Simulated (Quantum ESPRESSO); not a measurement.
Field gradients of KCaCl3 from a PBE PAW density (pw.x of a modified build of Quantum ESPRESSO, JTH datasets) with the all-electron reconstruction of Petrilli and co-workers, 25 Ha, k-mesh 4×4×4 through Γ:

```
CaKCl3
1.0
    3.82287    -3.82432     0.00000
    3.82287     3.82432     0.00000
   -0.00053     0.00000     5.40652
K Ca Cl
1 1 3
Cartesian
  7.63029   0.00000   5.40641
  3.80648   0.00000   2.62330
  5.71470   1.92707   2.61016
  5.71470  -1.92707   2.61016
  3.87808   0.00000   5.32618
```
The geometry is a computed Materials Project entry, not a measured one. It is KCaCl3 in Cm; whether this form has been observed was not checked. Stability against distortions was not tested.

Vzz is the sum of three terms, each taken along its main axis: the smooth valence density, the ions (nucleus and frozen core) with the augmentation charges of all other spheres, and the all-electron minus smooth density in the atom's own sphere. The split hangs on the datasets.  Cores are frozen. Against all-electron runs on small test molecules, this scheme's |Vzz| missed by −3 to −9 % on Cl.

| site | smooth valence density | ions and other spheres | own sphere | Vzz (a.u.) |
|---|---|---|---|---|
| Cl1 (atoms 3, 4) | -0.243 | 0.259 | … | … |
| Cl2 (atom 5) | -0.243 | 0.259 | … | … |

Question: Complete the blanks.

Answer: 
- Cl1 (atoms 3, 4), own sphere: 0.333
- Cl1 (atoms 3, 4), Vzz (a.u.): 0.349
- Cl2 (atom 5), own sphere: 0.334
- Cl2 (atom 5), Vzz (a.u.): 0.350
